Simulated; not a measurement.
## Settings compared: SrB

Run with:

```bash
dft run input.yaml --threads 1 --pin off --max-ram 2560MiB --backend cpu --events-out ev --progress --plain --runs-dir out
```

The input file (plane waves):

```yaml
crystal:
  lattice:
    - [4.412734, 0.0, 0.0]
    - [2.206367, -5.213047, 0.0]
    - [0.0, 0.0, -3.826266]
  atoms:
    - { symbol: Sr, position: [0.138, 0.724, 0.75] }
    - { symbol: Sr, position: [0.862, 0.276, 0.25] }
    - { symbol: B, position: [0.43, 0.14, 0.75] }
    - { symbol: B, position: [0.57, 0.86, 0.25] }
  symmetry: { tolerance: 0.0003 }
kpoints:
  mp_grid: { grid: [5, 5, 5], shift: [0, 0, 0] }
magnetization:
  spin_polarized: false
scf:
  occupations: { method: fermi_dirac }
hamiltonian:
  pseudopotentials: { kind: paw }
  xc: r2scan
basis:
  ecutwfc: 500
output:
  forces: true
  stress: true
  eigenvalues: true
  write_density: true
  write_potential: true
  elf: true
  volumetric_format: npy
```

Origin of the cell: a known structure type with other elements, at an estimated volume, so it need not be a known compound.

The smearing width isn't typed, so it takes its default of 0.1 eV.

Output of this run (shortened):

```
SCF iter   1: F=—  HF=-7420.516233 eV  Δρ=4.82e-3  dr2=4.98e-2  dr2_τ=7.05e-2
SCF iter   2: F=—  HF=-7420.649393 eV  Δρ=3.68e-3  dr2=2.85e-2  dr2_τ=2.10e-4
SCF iter   3: F=—  HF=-7420.645938 eV  Δρ=9.28e-4  dr2=9.68e-4  dr2_τ=2.10e-4
SCF iter   4: F=—  HF=-7420.646486 eV  Δρ=4.64e-4  dr2=2.86e-4  dr2_τ=4.97e-6
SCF iter   5: F=—  HF=-7420.646549 eV  Δρ=1.06e-4  dr2=1.92e-5  dr2_τ=1.32e-6
SCF iter   6: F=—  HF=-7420.646551 eV  Δρ=5.98e-5  dr2=5.56e-6  dr2_τ=2.94e-7
SCF iter   7: F=—  HF=-7420.646551 eV  Δρ=2.05e-5  dr2=6.60e-7  dr2_τ=8.02e-9
SCF iter   8: F=-7420.646551 eV  HF=-7420.646551 eV  Δρ=4.92e-6  dr2=4.05e-8  dr2_τ=5.35e-10
SCF 1 converged in 8 iterations: F = -7420.646551 eV  dr2 = 4.05e-8
SCF converged after 8 iterations
Free energy (F): -7420.646551 eV
Harris-Foulkes:  -7420.646551 eV  (|F-HF|=1.48e-8)
Internal energy: -7420.497724 eV  (E = F + TS)
E sigma→0 (E₀):  -7420.572138 eV
Entropy (-TS):   -0.148827 eV (-37.207 meV/atom)
Fermi energy:    7.709216 eV
--- Per-component energies (eV) ---
  E_band       = -184.791485
  E_kinetic    = 572.937773
  E_local      = -1287.675086  (includes V_loc(G=0)·N_el)
  E_nonlocal   = 427.948971
  E_hartree    = 298.703834
  E_xc         = -384.396321
  E_vxc        = -429.218363  (∫ρ·V_xc dr)
  E_paw        = -5590.817255  (= ΣΔE_a)
  E_vpaw       = -88.128610  (= ΣTr[D̂ρ^β])
  E_aug_tail   = -0.000003  (compensation charges beyond the density's cutoff)
  E_vtau       = 21.937285  (kinetic-family band-sum trace: ∫τ·v_τ [+ j·A + Jᵃ·Aᵃ] dr)
  E_ewald      = -1456.870679
  E_core_change = -0.328957  (= ΣΔE_core)
  E_smearing   = -0.148827  (= −TS)
  Σ components = -7420.646551   (vs F -7420.646551, Δ=0.00e0)
--- Forces (eV/Å), atoms counted from 1 ---
  atom   1  Sr     0.000000     0.018510     0.000000
  atom   2  Sr     0.000000    -0.018510    -0.000000
  atom   3  B      0.000000     1.974228     0.000000
  atom   4  B      0.000000    -1.974228    -0.000000
  max |Σ_I F_I| component: 6.66e-16 eV/Å
--- Stress (GPa, compression-positive) ---
       -2.523138       0.000000       0.000000
        0.000000      -1.200295      -0.000000
        0.000000      -0.000000      -2.298396
  P = ⅓ Tr σ = -2.0073 GPa (-20.073 kbar)
```

The same input was run again with these changes:

1. `scf.mixing.preconditioner` default → kerker_dos; `scf.occupations.method` fermi_dirac → tetrahedron_uncorrected
2. `kpoints.mp_grid.shift` [0, 0, 0] → [0.5, 0.5, 0.5]
3. `hamiltonian.pseudopotentials` { kind: paw } → { kind: nc }; `accuracy` default → medium
4. `kpoints.mp_grid.grid` [5, 5, 5] → [5, 4, 6]; `scf.max_iter` default → 75

```
 run        end  SCF iterations  P (GPa)  max force component (eV/Å)  moment (μB)  ΔE(σ→0) (meV/atom)
base  converged               8    -2.01                       1.974            –                   0
   1  converged               7    -1.93                       2.123            –               11.62
   2  converged               8    -2.05                       2.282            –               -1.66
   3  converged               8    -1.88                       1.954            –                   –
   4  converged               8    -2.04                       2.047            –               -3.80
```

Energies are compared only where functional, datasets, charge and starting cell are the same.


Caveats of the base run: the k mesh is coarse if the cell is a metal.

Run 2: the k mesh keeps only part of the crystal's symmetry.
Run 3: the cutoff lies below the datasets' advice.
Run 4: the k mesh keeps only part of the crystal's symmetry.

The base run took 4.9 s on 1 thread of Intel(R) Xeon(R) 6975P-C (Granite Rapids) (shared host), peak memory 0.61 GiB, from the program's own first density.
